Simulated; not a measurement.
# Al2Ni3: balancing the decomposition

The calculation used DFT PBE, scalar-relativistic, plane waves, PAW. Settings: cutoff 420 eV, Γ-centred meshes spaced at most about 0.3 Å⁻¹, and about 0.25 Å⁻¹ or finer for metals (2π included), Gaussian smearing. Spin is collinear in cells that carry moments; the others ran without spin or lost their moments.

Formation energies are uncorrected and refer to the elements' standard structures at the same level.

All energies are static (0 K, no zero-point motion). Another magnetic order may lie lower.

A trial structure of Al2Ni3 (reached from: Al and Ni ordered on hcp sites; relaxed: space group P-6m2 (No. 187), a = 2.669 Å, c = 20.425 Å) has a formation energy of -0.084 eV/atom. At its composition the lowest mixture among the elements and 7 reference phases computed alike (others may be missing) consists of these:

```tsv
phase	source	ΔE_f (eV/atom)
Al3Ni5 (Cmmm)	Materials Project	-0.562
AlNi (P4/mmm)	Materials Project	-0.653
```

Q: Write the balanced decomposition and find its energy per atom, per formula unit and per mole of formula units.

A: Balancing Al and Ni gives 2 Al2Ni3 → Al3Ni5 + AlNi. The left side holds 10 atoms, and the products take 8/10 (Al3Ni5) and 2/10 (AlNi) of them. The mixture therefore lies at 8/10 × (-0.562) + 2/10 × (-0.653) = -0.580 eV/atom. The reaction energy is -0.580 − (-0.084) = -0.496 eV/atom. Times 5 atoms that is -2.480 eV per Al2Ni3, and times 96.485 it is -239 kJ per mole of Al2Ni3. Decomposition is downhill, so the trial structure is unstable against this mixture.
